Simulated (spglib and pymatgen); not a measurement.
## ZrAl$_{3}$ structure problem

```yaml
crystal:
  lattice:
    - [-1.99753, 1.99753, 8.62274]
    - [1.99753, -1.99753, 8.62274]
    - [1.99753, 1.99753, -8.62274]
  atoms:
    - { symbol: Zr, position: [0.11879, 0.11879, 0.00000] }
    - { symbol: Zr, position: [0.88121, 0.88121, 0.00000] }
    - { symbol: Al, position: [0.00000, 0.50000, 0.50000] }
    - { symbol: Al, position: [0.50000, 0.00000, 0.50000] }
    - { symbol: Al, position: [0.25000, 0.75000, 0.50000] }
    - { symbol: Al, position: [0.75000, 0.25000, 0.50000] }
    - { symbol: Al, position: [0.37471, 0.37471, 0.00000] }
    - { symbol: Al, position: [0.62529, 0.62529, 0.00000] }
```

### Question
Convert this structure to an XYZ file.

### Answer

```xyz
8
Lattice="-1.9975 1.9975 8.6227 1.9975 -1.9975 8.6227 1.9975 1.9975 -8.6227" Properties=species:S:1:pos:R:3 pbc="T T T"
Zr     0.0000     0.0000     2.0486
Zr     0.0000     0.0000    15.1969
Al     1.9975     0.0000     0.0000
Al     0.0000     1.9975     0.0000
Al     1.9975     0.0000     4.3114
Al     0.0000     1.9975     4.3114
Al     0.0000     0.0000     6.4621
Al     0.0000     0.0000    10.7834
```

Coordinates from mp-395 of the Materials Project (computed, not measured). (spglib and pymatgen; tolerance 0.01 Å.)
